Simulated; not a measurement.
Input:

Input:
```yaml
crystal:
  lattice:
    - [0.0, 3.085025409, 3.085025409]
    - [3.085025409, 0.0, 3.085025409]
    - [3.085025409, 3.085025409, 0.0]
  atoms:
    - { symbol: Li, position: [0.5, 0.5, 0.5] }
    - { symbol: Li, position: [0.75, 0.75, 0.75] }
    - { symbol: Ga, position: [0.0, 0.0, 0.0] }
    - { symbol: Ga, position: [0.25, 0.25, 0.25] }
kpoints:
  mp_grid: { grid: [12, 12, 12] }
  band_path:
    path:
      - [[0.0, 0.0, 0.0], [0.5, 0.0, 0.5], [0.625, 0.25, 0.625]]  # Γ-X-U
      - [[0.375, 0.375, 0.75], [0.0, 0.0, 0.0], [0.5, 0.5, 0.5], [0.5, 0.25, 0.75], [0.5, 0.0, 0.5]]  # K-Γ-L-W-X
    npoints: 18
hamiltonian:
  xc: r2scan
  pseudopotentials: { kind: paw }
scf:
  n_extra_bands: 8
  convergence: { dr2_threshold: 0.0000000001 }
  occupations: { method: gaussian, width: 0.1 }
checkpoint: { write: metal.run }
output:
  forces: true
  stress: true
  eigenvalues: true
  cutoff_correction: 700 eV
  dos:
    e_range: [-15.0, 12.0]
    de: 0.05
    nscf_kmesh: { grid: [17, 17, 17] }
    projected: { site_lists: { cell: [Ga, Li] } }
```

Output (shortened):

```
Pseudopotential: Li, paw, valence charge 3
Pseudopotential: Ga, paw, valence charge 13
Functional definition: r2SCAN
Crystal: 4 atoms, lattice volume = 58.723 Å³
Basis set: ecut = 500 eV, 1459 PW (Γ), exchange–correlation on 128×128×128 points (64 copies of the dense FFT grid, shifted against one another)
Bands: 24, of which v1, the nominal top of the filled ones, is band 16 counted from 1 (15 counted from 0)
Symmetry: 48 space group operations
Space group: Fd-3m (ITA 227), of the structure as read, at distance tolerance 3.9e-5 Å
k-points: 72 of 1728
SCF iter   1: F=—  HF=-7992.224279 eV  |F-HF|=—  |Δ(HF+E_count)|=         —  Δρ=7.65e-3  dr2=2.63e-2  dr2_τ=5.25e-3  ethr=1.77e-3  ⟨swp⟩=5.2  Hψ=7582  notcnv=0  defer=26
preconditioner: auto → Kerker (q_TF=auto, 2.466 Å⁻¹)
SCF iter   2: F=—  HF=-7992.264427 eV  |F-HF|=—  |Δ(HF+E_count)|=   4.01e-2  Δρ=2.46e-3  dr2=7.00e-3  dr2_τ=7.98e-5  ethr=8.22e-5  ⟨swp⟩=2.0  Hψ=3877  notcnv=0  defer=155
SCF iter   3: F=—  HF=-7992.264685 eV  |F-HF|=—  |Δ(HF+E_count)|=   2.58e-4  Δρ=2.13e-3  dr2=5.06e-3  dr2_τ=1.73e-5  ethr=2.19e-5  ⟨swp⟩=2.0  Hψ=2346  notcnv=0  defer=155
SCF iter   4: F=—  HF=-7992.264516 eV  |F-HF|=—  |Δ(HF+E_count)|=   1.69e-4  Δρ=8.99e-4  dr2=1.07e-3  dr2_τ=6.29e-6  ethr=1.58e-5  ⟨swp⟩=2.0  Hψ=1803  notcnv=0  defer=155
SCF iter   5: F=—  HF=-7992.264424 eV  |F-HF|=—  |Δ(HF+E_count)|=   9.24e-5  Δρ=2.08e-4  dr2=5.52e-5  dr2_τ=3.83e-7  ethr=3.36e-6  ⟨swp⟩=2.0  Hψ=1862  notcnv=0  defer=155
SCF iter   6: F=—  HF=-7992.264424 eV  |F-HF|=—  |Δ(HF+E_count)|=   5.76e-7  Δρ=4.19e-5  dr2=1.10e-6  dr2_τ=7.95e-9  ethr=1.72e-7  ⟨swp⟩=2.0  Hψ=1883  notcnv=0  defer=155
SCF iter   7: F=—  HF=-7992.264423 eV  |F-HF|=—  |Δ(HF+E_count)|=   1.08e-6  Δρ=9.35e-6  dr2=3.92e-8  dr2_τ=2.15e-10  ethr=3.43e-9  ⟨swp⟩=2.0  Hψ=2734  notcnv=0  defer=155
SCF iter   8: F=—  HF=-7992.264423 eV  |F-HF|=—  |Δ(HF+E_count)|=   2.69e-8  Δρ=1.27e-6  dr2=1.02e-9  dr2_τ=1.39e-11  ethr=1.22e-10  ⟨swp⟩=2.0  Hψ=2728  notcnv=0  defer=155
SCF iter  10: F=-7992.264423 eV  HF=-7992.264423 eV  |F-HF|=5.46e-12  |Δ(HF+E_count)|=  1.18e-10  Δρ=4.76e-8  dr2=1.08e-12  dr2_τ=8.87e-15  ethr=1.00e-12  ⟨swp⟩=4.0  Hψ=5116  notcnv=0
SCF 1 converged in 10 iterations: F = -7992.264423 eV  dr2 = 1.08e-12
NSCF: frozen V_eff on 110 k-points
NSCF: frozen V_eff on 165 k-points
SCF converged after 10 iterations
Free energy (F): -7992.264423 eV
Harris-Foulkes:  -7992.264423 eV  (|F-HF|=5.46e-12)
Internal energy: -7992.262361 eV  (E = F + TS)
E sigma→0 (E₀):  -7992.263392 eV
Entropy (-TS):   -0.002063 eV (-0.516 meV/atom)
Estimated correction to a cutoff of 700 eV: -0.002603 eV
Fermi energy:    8.634580 eV
--- Per-component energies (eV) ---
  E_band       = -284.315803
  E_kinetic    = 276.206413
  E_local      = -4221.308495  (includes V_loc(G=0)·N_el)
  E_nonlocal   = 782.743002
  E_hartree    = 1947.484890
  E_xc         = -147.171356
  E_vxc        = -151.571975  (∫ρ·V_xc dr)
  E_paw        = -4046.796973  (= ΣΔE_a)
  E_vpaw       = -873.920953  (= ΣTr[D̂ρ^β])
  E_aug_tail   = -0.000291  (compensation charges beyond the density's cutoff)
  E_vtau       = 8.566675  (kinetic-family band-sum trace: ∫τ·v_τ [+ j·A + Jᵃ·Aᵃ] dr)
  E_ewald      = -2582.113411
  E_core_change = -1.306140  (= ΣΔE_core)
  E_smearing   = -0.002063  (= −TS)
  E_closure    =  0.000000  (closes the sum)
  Σ components = -7992.264423   (vs F -7992.264423, Δ=0.00e0)
  [band-id]    e_kinetic+e_local+e_nonlocal+2·e_hartree+e_vxc+e_vpaw+e_augmentation_tail+e_vtau = -284.315844   (vs E_band -284.315803, Δ=-4.03e-5)
--- Forces (eV/Å), atoms counted from 1 ---
  atom   1  Li     0.00000000     0.00000000     0.00000000
  atom   2  Li     0.00000000     0.00000000     0.00000000
  atom   3  Ga     0.00000000     0.00000000     0.00000000
  atom   4  Ga     0.00000000     0.00000000     0.00000000
  max |Σ_I F_I| component: 1.25e-16 eV/Å
--- Stress (GPa, compression-positive) ---
        0.003006       0.000000       0.000000
        0.000000       0.003006       0.000000
        0.000000       0.000000       0.003006
  P = ⅓ Tr σ = 0.0030 GPa (0.030 kbar)
--- Band table (eV; the first three rows and the last of 72) ---
  k-point 0: bands = ["-40.6231", "-40.5733", "-7.5919", "-7.5919", "-7.5919", "-7.5713", "-7.5713", "-7.3400", "-7.3400", "-7.3400", "-7.2837", "-7.2837", "-2.6336", "8.9425", "8.9425", "8.9425", "9.4768", "9.5411", "9.5411", "9.5411", "13.3759", "13.3759", …
  k-point 1: bands = ["-40.6225", "-40.5739", "-7.6004", "-7.6004", "-7.5908", "-7.5606", "-7.5606", "-7.3425", "-7.3425", "-7.3415", "-7.2821", "-7.2821", "-2.5615", "7.4601", "8.5499", "8.5499", "9.4254", "10.0044", "10.0044", "11.0465", "12.9782", …
  k-point 2: bands = ["-40.6206", "-40.5757", "-7.6106", "-7.6106", "-7.5878", "-7.5448", "-7.5448", "-7.3475", "-7.3475", "-7.3455", "-7.2786", "-7.2786", "-2.3473", "5.8499", "8.0746", "8.0746", "9.2314", "10.5118", "10.5118", "12.5778", "12.5778", …
  k-point 71: bands = ["-40.5979", "-40.5979", "-7.6464", "-7.6464", "-7.5037", "-7.5037", "-7.4387", "-7.4387", "-7.3946", "-7.3946", "-7.2412", "-7.2412", "0.9066", "0.9066", "4.4164", "4.4164", "10.9441", "10.9441", "12.6044", "12.6044", "17.6300", …
```

Cost: around 30 core-seconds (rough) on shared cores.

The first step of the workflow began from a Materials Project structure, measured or hypothetical; the Crystallography Open Database files this formula in space group No. 227, but the cells were not matched. Whether it is the stable phase at ambient conditions was not checked. The r²SCAN relaxation kept the symmetry of its start; whether a distortion lowers the energy is not shown. Spin–orbit coupling is left out wherever it is not named.

Potentials: the later of the program's two PAW sets.

The program is a plane-wave DFT code.
